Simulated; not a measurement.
Problem. Free-standing sheets of P, puckered layer and SnSe (started from the puckered layer) are relaxed with LDA (plane waves, PAW). Aligned at the vacuum level, what band offsets and what type of junction result?

Solution. P: VBM -5.02, CBM -4.46 eV; SnSe: VBM -4.26, CBM -3.69 eV. Valence offset 0.76 eV (SnSe higher), conduction offset 0.78 eV (P lower): type III (broken gap).

In LDA the SnSe layer relaxes to an almost square cell (4.192 × 4.194 Å) and all but loses its in-plane distortion, so its levels are those of a nearly undistorted rock-salt bilayer.

Natural alignment of Kohn–Sham levels: no interface dipole, strain or quasiparticle shift. LDA gaps are too small, so the broken gap may not survive a quasiparticle correction.

All cells were relaxed under the symmetry of their starts (and spin orders); stability against distortions was not tested throughout. Spin–orbit coupling is left out wherever it is not named.

Potentials: the later of the program's two PAW sets.
